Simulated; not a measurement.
An input:

Input:
```yaml
crystal:
  lattice:
    - [0.0, 2.9338906714, 2.9338906714]
    - [2.9338906714, 0.0, 2.9338906714]
    - [2.9338906714, 2.9338906714, 0.0]
  atoms:
    - { symbol: Ga, position: [0.75, 0.75, 0.75] }
    - { symbol: Ga, position: [0.25, 0.25, 0.25] }
    - { symbol: Pt, position: [0.0, 0.0, 0.0] }
kpoints:
  mp_grid: { grid: [12, 12, 12] }
  band_path:
    path:
      - [[0.0, 0.0, 0.0], [0.5, 0.0, 0.5], [0.625, 0.25, 0.625]]  # Γ-X-U
      - [[0.375, 0.375, 0.75], [0.0, 0.0, 0.0], [0.5, 0.5, 0.5], [0.5, 0.25, 0.75], [0.5, 0.0, 0.5]]  # K-Γ-L-W-X
    npoints: 18
basis: { xc_grid: 2 }
hamiltonian:
  xc: lda
  pseudopotentials: { kind: paw }
scf:
  n_extra_bands: 8
  convergence: { dr2_threshold: 0.0000000001 }
  occupations: { method: gaussian, width: 0.1 }
checkpoint: { write: metal.run }
output:
  forces: true
  stress: true
  eigenvalues: true
  cutoff_correction: 700 eV
  dos:
    e_range: [-15.0, 12.0]
    de: 0.05
    nscf_kmesh: { grid: [18, 18, 18] }
    projected: { site_lists: { cell: [Ga, Pt] } }
```

**Question.** How many symmetry operations and irreducible k-points will the run report?

**Answer.** 48 operations, 72 of 1728 k-points.

**Question.** With a cutoff of 420 eV, how many plane waves at Γ?

**Answer.** 965.

It took about 19 core-seconds (a rough figure) on shared server cores.

Space group Fm-3m (fluorite or antifluorite type). The workflow started from a Materials Project entry (that database holds measured and hypothetical structures alike); the Crystallography Open Database files this formula in space group No. 225, but the cells were not matched. Its standing as an ambient phase is unchecked. The LDA relaxation kept the symmetry of its start; of distortions, only those at the zone centre were tested. No spin polarisation was allowed. Spin–orbit coupling is left out wherever it is not named.

Potentials: the later of the program's two PAW sets.

The program is a plane-wave DFT code.
